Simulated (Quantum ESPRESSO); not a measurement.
LiBH₄, space group P6₃mc (No. 186):

```xyz
12
Lattice="4.1800 0.0000 0.0000 -2.0900 3.6200 0.0000 0.0000 0.0000 6.7099" Properties=species:S:1:pos:R:3 pbc="T T T"
Li     0.0000     2.4133     0.0395
Li     2.0900     1.2067     3.3944
B      0.0000     2.4133     3.7427
B      2.0900     1.2067     0.3878
H      0.0000     2.4133     2.5250
H      2.0900     1.2067     5.8800
H      0.0000     1.2646     4.1489
H      3.0848     0.6323     0.7940
H      0.9948     2.9877     4.1489
H      2.0900     2.3553     0.7940
H     -0.9948     2.9877     4.1489
H      1.0952     0.6323     0.7940
```
The cell comes from the Materials Project (a computed structure). It is LiBH4 in P6₃mc; whether this form has been observed was not checked. Stability against distortions was not tested. Forces on the atoms reach 0.11 eV/Å at this level.

```
site  Wyckoff letter  site symmetry
----  --------------  -------------
Li                 b             3m
B                  b             3m
H1                 b             3m
H2                 c              m
```

Cores are frozen. Against all-electron runs on small test molecules, this scheme's |Vzz| missed by −3 to +1 % on H.

Question: Where does symmetry force the field gradient to vanish or to be axial, and what does a PBE PAW density (pw.x of a modified build of Quantum ESPRESSO, JTH datasets) with the all-electron reconstruction of Petrilli and co-workers give?

Answer: 
```
site                                by symmetry  Vzz (a.u.)   η_Q
----  -----------------------------------------  ----------  ----
Li    axial, η = 0 (an axis of order 3 or more)  under 0.02     –
B     axial, η = 0 (an axis of order 3 or more)  under 0.02     –
H1    axial, η = 0 (an axis of order 3 or more)       0.192  0.00
H2                                    η is free       0.179  0.08
```
